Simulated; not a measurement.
The cell whose phonons are given is a generated cell of Si2Mo: the first start was made by placing the elements on the sites of a structure type, and the end was not matched to a known phase here, so it may be hypothetical. Known forms of Si2Mo include space group No. 139.

Phonons of a relaxed structure of Si2Mo by density-functional perturbation theory (low response-accuracy setting, no LO–TO term) at Γ and zone-boundary points with q components 0 or ½ of the primitive reciprocal vectors. Level of theory: PBE (plane waves to 420 eV, PAW, scalar-relativistic). Γ-centred k-mesh 12×12×14, Fermi–Dirac smearing 0.05 eV. The values are rounded to 5 cm⁻¹; in metals and narrow-gap cells they move by 10 % and more with mesh and smearing.

```
Si2Mo
1.0
    1.98314    -6.42742     0.00000
    1.98314     6.42742     0.00000
    0.00000     0.00000     3.29393
Si Mo
4 2
Cartesian
  1.98314  -5.52170   2.47044
  1.98314   5.52170   0.82348
  1.98314   3.35150   2.47044
  1.98314  -3.35150   0.82348
  1.98314  -1.38222   2.47044
  1.98314   1.38222   0.82348
```

Space group Cmcm (No. 63), AFLOW prototype A2B_oC12_63_2c_c (C49, as in ZrSi2).

Question: Is this structure dynamically stable at those wavevectors?

Answer: It is dynamically unstable: imaginary modes at Γ (45i cm⁻¹), Y (½, ½, 0) (75i cm⁻¹).

Question: Give the phonon wavenumbers.

Answer: 
```csv
q,wavenumbers (cm⁻¹; i marks imaginary)
Γ,"45i, 0 (×3), 155, 170, 200, 205, 210, 260, 290 (×2), 300, 325, 345 (×2), 350, 370"
"S (½, 0, 0)","65, 70, 100, 110, 150, 185, 205, 240, 300 (×2), 305, 310, 315, 320, 340, 360 (×2), 365"
"Y (½, ½, 0)","75i, 85, 95, 110, 120, 165, 190, 200, 220, 250, 295, 300, 310, 315, 325, 345, 355, 380"
"Z (0, 0, ½)","100 (×2), 120 (×2), 180 (×2), 200 (×2), 285 (×2), 300 (×2), 305 (×2), 340 (×2), 380 (×2)"
```

Question: The atoms are displaced along the most unstable mode at Γ (largest move 0.15 Å) and cell and atoms are relaxed. What results?

Answer: The pattern moves Si by 0.94, Mo by 1.00 (largest amplitude of each element, relative to the largest of all) and lowers the symmetry to P2₁/m (No. 11) in a cell of 6 atoms. On relaxation it does not go back: it reaches P2₁/m (No. 11), 0.04 eV/atom below the parent; volume +0.3 %.

Space group P2₁/m (No. 11); a = 4.098 Å, b = 3.208 Å, c = 6.558 Å, α = 90.00°, β = 102.19°, γ = 90.00°

| atom | site | symmetry | x | y | z |
|---|---|---|---|---|---|
| Si | 2e | m | 0.1304 | 0.2500 | 0.1374 |
| Si | 2e | m | 0.2418 | 0.7500 | 0.4714 |
| Mo | 2e | m | 0.3334 | 0.2500 | 0.7849 |

No spin polarisation in the result.
